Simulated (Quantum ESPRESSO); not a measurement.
RbSrCl₃, space group Pm-3m (No. 221):

```
RbSrCl3
1.0
    5.69630     0.00000     0.00000
    0.00000     5.69630     0.00000
    0.00000     0.00000     5.69630
Rb Sr Cl
1 1 3
Direct
  0.50000   0.50000   0.50000
  0.00000   0.00000   0.00000
  0.50000   0.00000   0.00000
  0.00000   0.50000   0.00000
  0.00000   0.00000   0.50000
```
The geometry is a computed Materials Project entry, not a measured one. It is RbSrCl3 in Pm-3m; whether this form has been observed was not checked. Stability against distortions was not tested.

```csv
site,Wyckoff letter,site symmetry
Rb,b,m-3m
Sr,a,m-3m
Cl,d,4/mmm
```

Cores are frozen. Against all-electron runs on small test molecules, this scheme's |Vzz| missed by −3 to −9 % on Cl.

**Question.** Where does symmetry force the field gradient to vanish or to be axial, and what does PBE PAW (JTH datasets; density from pw.x of a modified build of Quantum ESPRESSO, gradients reconstructed from it by a script) give?

**Answer.** 
```csv
site,by symmetry,Vzz (a.u.),η_Q
Rb,vanishes (cubic site),0,–
Sr,vanishes (cubic site),0,–
Cl,"axial, η = 0 (an axis of order 3 or more)",0.213,0.00
```
